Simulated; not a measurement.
**AgAt (space group Fm-3m, from a cell of AgI)**

Level of theory: DFT, PBE, scalar-relativistic, no spin polarisation; plane waves to 600 eV with PAW datasets, 10×10×10 k-mesh, Gaussian smearing of 0.05 eV. The datasets are the program's generated set soft_2.

```
Ag At
1.0
     0.00000    3.15503    3.15503
     3.15503    0.00000    3.15503
     3.15503    3.15503    0.00000
Ag At
1 1
Direct
  0.00000 0.00000 0.00000
  0.50000 0.50000 0.50000
```

This is a trial structure made by placing the elements on a prototype's sites, so it needn't be the stable form.

The cell above was scaled in volume, its shape and atoms being fixed by the lattice's symmetry. Energies are counted from the cell above.

The cell is relaxed to zero pressure at this level.

```tsv
V (Å³/atom)	ΔE (meV/atom)	P from the stress (GPa)
29.679	11.42	2.23
30.150	5.89	1.55
30.778	1.45	0.73
31.406	0.00	0.02
32.034	1.17	-0.61
32.662	4.65	-1.16
33.604	13.58	-1.86
34.547	26.25	-2.43
```

Q: Do the energies and the pressures agree? Compare −ΔE/ΔV between neighbouring points (1 meV/Å³ = 0.1602 GPa) with the mean of their pressures.

A: 
| interval (Å³/atom) | −ΔE/ΔV (GPa) | mean P (GPa) |
| --- | --- | --- |
| 29.68 to 30.15 | 1.9 | 1.9 |
| 30.15 to 30.78 | 1.1 | 1.1 |
| 30.78 to 31.41 | 0.4 | 0.4 |
| 31.41 to 32.03 | -0.3 | -0.3 |
| 32.03 to 32.66 | -0.9 | -0.9 |
| 32.66 to 33.60 | -1.5 | -1.5 |
| 33.60 to 34.55 | -2.2 | -2.1 |
They differ by 0.01 GPa at most.

Q: What do the two routes give for V0, B0 and B0′?

A: A third-order Birch–Murnaghan fit of the energies: V0 = 31.43 Å³/atom, B0 = 33 GPa, B0′ = 5.5. A polynomial of P in ln V, with B = −dP/d ln V at P = 0: V0 = 31.43 Å³/atom, B0 = 33 GPa, B0′ = 5.5.

Gaps on the mesh from the smallest volume to the largest (eV): metal, metal, metal, metal, metal, metal, metal, 0.02.

B0·V0 = 33.3 GPa × 31.43 Å³ = 6.53 eV/atom sets the scale: near the minimum ΔE ≈ ½ B0 V0 x², with x = V/V0 − 1, and a pressure of 0.3 GPa squeezes the volume by about 1 %. At the ends of the curve: x = −5.6 % predicts 10.1 meV/atom and the run gives 11.4; x = +9.9 % predicts 32.2 meV/atom and the run gives 26.2. The curve is steeper than the parabola on the compressed side and flatter on the expanded side: the bulk modulus rises with pressure.

For elements this heavy, spin–orbit coupling would shift levels and gaps; it isn't included here. The cutoff lies a little under the one recommended for one of the datasets.

Time and hardware: 8 of the runs behind this (PBE single point; inputs of 2 atoms) took 6.1 to 26 s of wall time each (median 6.5 s), on 2 threads (processor not recorded). The program was a development build.
